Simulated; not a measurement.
## Cr2CF2 as a free-standing sheet: computed properties

Cr₂CF₂:
```yaml
crystal:
  lattice:
    - [2.91743, 0.00000, 0.00000]
    - [-1.45871, 2.52657, 0.00000]
    - [0.00000, 0.00000, 36.00000]
  atoms:
    - { symbol: F, position: [0.00000, 0.00000, 0.43281] }
    - { symbol: Cr, position: [0.66667, 0.33333, 0.47003] }
    - { symbol: C, position: [0.00000, 0.00000, 0.50000] }
    - { symbol: Cr, position: [0.33333, 0.66667, 0.52997] }
    - { symbol: F, position: [0.00000, 0.00000, 0.56719] }
```
The run is spin-polarised; directions of the spins, atom by atom: 0 ↑ ↓ ↑ 0.
Free-standing layer in the xy plane with vacuum along z and no interaction between images.

Method: DFT-PBE with PAW potentials. Lattice and atoms are relaxed at this level; other levels are named.

**Structure**

```json
{
  "In-plane lattice": "a = 2.917 Å",
  "distance_between_the_outermost_nuclei": "4.84 Å"
}
```

**Electronic structure**

```json
{
  "electronic_character": "metallic",
  "work_function": "6.19 eV"
}
```

**Magnetism**

```json
{
 "magnetic_order": "ferromagnetic",
 "net_moment": "0.81 μB per atom"
}
```

Space group P-3m1 (M2XT2 MXene (hcp sites)-type). The layer was typed in or built on a layer type; whether it exists free-standing was not checked. Symmetry was held in the PBE relaxation; its stability against distortions is not shown here. Magnetic state: ferromagnetic, chosen from 4 collinear starts compared on coarse meshes (ties went to the first, and starts can fall back to one state), not a proven ground state. No Hubbard U is applied. The compound may be a true metal, but semilocal functionals without U, or a wrong spin order, can also close a gap.

Potentials: the later of the program's two PAW sets.
